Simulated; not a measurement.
Mg$_{2}$Ga$_{5}$:
```yaml
crystal:
  lattice:
    - [-4.35336, 4.35336, 3.57900]
    - [4.35336, -4.35336, 3.57900]
    - [4.35336, 4.35336, -3.57900]
  atoms:
    - { symbol: Mg, position: [0.70037, 0.70037, 0.40074] }
    - { symbol: Mg, position: [0.29963, 0.29963, 0.59926] }
    - { symbol: Mg, position: [0.70037, 0.29963, 0.00000] }
    - { symbol: Mg, position: [0.29963, 0.70037, 0.00000] }
    - { symbol: Ga, position: [0.88497, 0.18256, 0.70241] }
    - { symbol: Ga, position: [0.11503, 0.81744, 0.29759] }
    - { symbol: Ga, position: [0.18256, 0.48014, 0.29759] }
    - { symbol: Ga, position: [0.81744, 0.51986, 0.70241] }
    - { symbol: Ga, position: [0.48014, 0.18256, 0.29759] }
    - { symbol: Ga, position: [0.51986, 0.81744, 0.70241] }
    - { symbol: Ga, position: [0.18256, 0.88497, 0.70241] }
    - { symbol: Ga, position: [0.81744, 0.11503, 0.29759] }
    - { symbol: Ga, position: [0.70997, 0.70997, 0.00000] }
    - { symbol: Ga, position: [0.29003, 0.29003, 0.00000] }
```

Relaxed with PBE.

Q: Which orbitals make up the states near the Fermi level in plane-wave PAW PBE?

A: Within 0.5 eV of the Fermi level: Ga 4p 75 %, Ga 4s 15 %, Mg 3s 5 %. Projections are on Löwdin-orthogonalised atomic valence shells; empty p or d shells of many metals are not among them.

Q: Tabulate the density of states.

A: States/eV per cell of 14 atoms, in 0.25 eV bins, energy from the Fermi level.

```csv
E (eV),total,Ga 4p,Ga 4s,Mg 3s
-7.85,3.33,1.26,1.91,0.13
-7.60,3.47,1.35,1.95,0.14
-7.35,4.02,1.55,2.29,0.15
-7.10,3.34,1.22,2.00,0.08
-6.85,2.94,1.03,1.83,0.05
-6.60,2.03,0.66,1.32,0.02
-6.35,2.47,1.04,1.31,0.09
-6.10,4.02,1.96,1.83,0.18
-5.85,4.33,2.14,1.97,0.17
-5.60,4.08,2.00,1.90,0.13
-5.35,3.34,1.61,1.60,0.09
-5.10,2.91,1.42,1.40,0.06
-4.85,3.03,1.45,1.50,0.05
-4.60,2.89,1.44,1.34,0.07
-4.35,2.76,1.56,1.03,0.13
-4.10,3.35,2.07,1.03,0.20
-3.85,4.08,2.71,1.02,0.28
-3.60,4.24,2.89,1.00,0.29
-3.35,3.88,2.74,0.77,0.30
-3.10,4.51,3.24,0.88,0.32
-2.85,4.89,3.61,0.90,0.30
-2.60,5.04,3.77,0.90,0.27
-2.35,5.01,3.89,0.75,0.26
-2.10,5.86,4.61,0.84,0.28
-1.85,5.29,4.27,0.68,0.20
-1.60,6.24,5.09,0.75,0.22
-1.35,5.87,4.89,0.62,0.19
-1.10,6.58,5.56,0.62,0.19
-0.85,4.67,3.89,0.49,0.13
-0.60,4.21,3.52,0.43,0.11
-0.35,6.12,5.10,0.61,0.19
-0.10,3.75,2.95,0.47,0.16
0.15,3.29,2.42,0.50,0.19
0.40,4.65,2.75,1.12,0.44
0.65,4.97,2.83,1.19,0.57
0.90,4.81,2.68,1.12,0.59
1.15,5.04,2.67,1.22,0.66
1.40,6.25,3.32,1.51,0.77
1.65,5.72,3.15,1.36,0.60
1.90,6.07,3.51,1.22,0.62
2.15,6.71,3.93,1.17,0.77
2.40,6.34,3.69,1.07,0.69
2.65,6.55,3.83,1.00,0.74
2.90,6.54,3.83,0.97,0.70
3.15,6.65,3.87,0.87,0.72
3.40,6.76,3.95,0.82,0.68
3.65,6.78,3.85,0.84,0.66
3.90,6.52,3.64,0.73,0.63
4.15,7.11,3.95,0.80,0.64
4.40,6.97,3.93,0.69,0.60
4.65,7.16,3.82,0.69,0.64
```

Space group I4/mmm. The first step of the workflow began from a Materials Project structure, measured or hypothetical; the Crystallography Open Database copy checked does not list it. Whether it is the stable phase at ambient conditions was not checked. The cell was relaxed with PBE under the symmetry of its start; whether a distortion lowers the energy is not shown. Spin–orbit coupling is left out wherever it is not named.

Potentials: the later of the program's two PAW sets.
